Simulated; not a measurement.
# CrAuS2 at several levels of theory

One geometry, relaxed with PBE, and single points on it; plane waves with PAW potentials, scalar-relativistic unless the row names spin-orbit coupling. Collinear spin, ending at 3.0 μB a primitive cell. Meshes are on the primitive cell of 4 atoms. Gaps are the least over mesh and band path; pressure is positive in compression. Smearing is Gaussian, 0.02 eV.

```cif
data_structure
_symmetry_space_group_name_H-M 'R-3m:H'
_symmetry_Int_Tables_number 166
_cell_length_a 3.5535
_cell_length_b 3.5535
_cell_length_c 21.3646
_cell_angle_alpha 90.000
_cell_angle_beta 90.000
_cell_angle_gamma 120.000
_cell_volume 233.63
loop_
_atom_site_label
_atom_site_type_symbol
_atom_site_symmetry_multiplicity
_atom_site_Wyckoff_symbol
_atom_site_fract_x
_atom_site_fract_y
_atom_site_fract_z
_atom_site_occupancy
Cr1 Cr 3 b 0.33333 0.66667 0.16667 1
S1 S 6 c 0.00000 0.00000 0.10832 1
Au1 Au 3 a 0.00000 0.00000 0.00000 1
```

```tsv
level	cutoff (eV)	k mesh	gap (eV)	pressure (GPa)	largest moment (μB)	rough cost with bands (core-min)
PBE	420	12×12×12	0.65	0.0	2.66	3
```

Problem. What does LDA give on the same cell?

Solution.
```csv
level,cutoff (eV),k mesh,gap (eV),pressure (GPa),largest moment (μB),rough cost with bands (core-min)
LDA,420,12×12×12,0.34,-7.5,2.63,4
```

Spin-orbit coupling is left out except in a row that names it, which matters for the bands of heavy elements. The cell holds one magnetic atom, so it can only be ferromagnetic; an antiferromagnetic order may lie lower.

Hardware for the timed runs behind this: one thread of Arm Neoverse V2 or Intel Xeon Platinum 8375C (Ice Lake). The hosts were shared with other jobs. The program was a development build.
